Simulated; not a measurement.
Polymorphs of GaN, each relaxed with the unnamed program at the LDA level (PAW):

A: wurtzite (P6_3mc), a = 3.1518 Å, b = 3.1518 Å, c = 5.1384 Å, α = 90.00°, β = 90.00°, γ = 120.00°

B: rock salt (Fm-3m), a = b = c = 4.1810 Å, α = β = γ = 90.00°

C: P6_422, a = 3.0970 Å, b = 3.0970 Å, c = 7.2845 Å, α = 90.00°, β = 90.00°, γ = 120.00°

D: P6_3/mmc, a = b = 3.154 Å, c = 7.598 Å, α = β = 90.00°, γ = 120.00°

E: zinc blende (F-43m), a = 4.455 Å, b = 4.455 Å, c = 4.455 Å, α = 90.00°, β = 90.00°, γ = 90.00°

Problem. Put the candidates in order of energy per atom at 0 K, lowest first, for LDA.

Solution. A (+0 meV/atom), E (+6 meV/atom), C (+362 meV/atom), B (+441 meV/atom), D (+476 meV/atom)

Problem. Give each one's gap.

Solution. A 2.13 eV; B 0.59 eV; C 1.77 eV; D 1.22 eV; E 1.96 eV.

Typed or built starts, not in the databases checked: C. Not the usual ambient phase: B; C; D; E. Weakly bound layers computed without a dispersion correction, so cells and soft constants are ill determined: D. All cells were relaxed under the symmetry of their starts (and spin orders); stability against distortions was not tested throughout. Spin–orbit coupling is left out wherever it is not named.

Energies hold the estimated change up to a 700 eV cutoff; steps of a few meV lie near the error of the meshes.

Potentials: the later of the program's two PAW sets.
